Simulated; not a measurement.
SrGa2:
```yaml
crystal:
  lattice:
    - [4.36805, 0.00000, 0.00000]
    - [-2.18403, 3.78285, 0.00000]
    - [0.00000, 0.00000, 4.78238]
  atoms:
    - { symbol: Sr, position: [0.00000, 0.00000, 0.00000] }
    - { symbol: Ga, position: [0.33333, 0.66667, 0.50000] }
    - { symbol: Ga, position: [0.66667, 0.33333, 0.50000] }
```

Relaxed with PBE. Special points in fractions of this cell's reciprocal vectors: Γ (0.000, 0.000, 0.000); M (0.500, 0.000, 0.000); K (0.333, 0.333, 0.000); A (0.000, 0.000, 0.500); L (0.500, 0.000, 0.500); H (0.333, 0.333, 0.500).

**Question.** List the band energies nearest the Fermi level at these points for plane-wave PAW PBE.

**Answer.** In eV from the Fermi level; about four levels below and three above (degenerate sets whole), none deeper than 8.9 eV; points with the same levels are listed once.

| k | below | above |
|---|---|---|
| Γ | -8.71 -0.55 | 0.23 0.23 0.53 |
| M | -6.60 -5.51 -0.72 -0.25 | 0.41 2.68 3.28 |
| K | -5.80 -5.80 -2.98 | 0.64 0.64 3.08 3.08 |
| A | -8.13 -3.37 | 0.94 0.94 1.40 |
| L | -4.91 -1.14 -0.76 -0.67 | 2.02 4.32 5.52 |
| H | -5.82 -5.82 -2.14 -0.43 -0.43 | 3.20 4.77 4.77 |

Space group P6/mmm. The workflow started from a Materials Project entry (that database holds measured and hypothetical structures alike); the Crystallography Open Database copy checked does not list it. Whether it is the stable phase at ambient conditions was not checked. Symmetry was held in the PBE relaxation; of distortions, only those at the zone centre were tested. Spin–orbit coupling is left out wherever it is not named.

Potentials: the later of the program's two PAW sets.
